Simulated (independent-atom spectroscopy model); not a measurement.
Calculated thin-foil intensities (RBEB ionisation, xraylib yields and rates) for an ideal detector. Only a fixed set of main lines is modelled (Kα, Kβ; from Sc Lℓ, Lη, Lα, Lβ1-4,6,15, Lγ1-3; from Gd Mα and Mβ, which are rough), and Siegbahn partners within 80 eV are merged at their weighted mean. Lines under 0.5 % are left out. Conditions: 300 keV beam, spectrum up to 10 keV.

Question: Every element of the compound shows at least one peak. Which elements are present, and in what ratio?

```
energy (keV)  relative intensity
       0.446                 9.1
       0.454                 3.0
       0.511                36.0
       0.518                12.6
       0.590                 3.2
       0.615                 3.7
       0.628                0.98
       0.705                34.6
       0.718                 9.9
       0.792                 2.0
       1.792                 2.9
       1.876                 1.0
       2.042                74.7
       2.124                30.9
       2.196                 4.9
       2.219                0.91
       2.503                0.72
       4.950               100.0
       5.427                13.2
       6.400                49.5
       7.058                 6.6
```

In this model the signal per atom, relative to the largest, is 1.00 for the peak at 4.950, 0.989 for the peak at 6.400, 0.995 for the peak at 2.042.

Answer: Zr₃V₄Fe₂. Assignments: 0.446 V Lℓ, 0.454 V Lη, 0.511 V Lα1,2, 0.518 V Lβ1, 0.590 V Lβ3,4, 0.615 Fe Lℓ, 0.628 Fe Lη, 0.705 Fe Lα1,2, 0.718 Fe Lβ1, 0.792 Fe Lβ3,4, 1.792 Zr Lℓ, 1.876 Zr Lη, 2.042 Zr Lα1,2, 2.124 Zr Lβ1, 2.196 Zr Lβ3,4, 2.219 Zr Lβ2,15, 2.503 Zr Lγ2,3, 4.950 V Kα1,2, 5.427 V Kβ1,3, 6.400 Fe Kα1,2, 7.058 Fe Kβ1,3. Intensity over signal per atom gives V 100.0/1.00 ≈ 100, Fe 49.5/0.989 ≈ 50, Zr 74.7/0.995 ≈ 75, in the ratio 4 : 2 : 3.
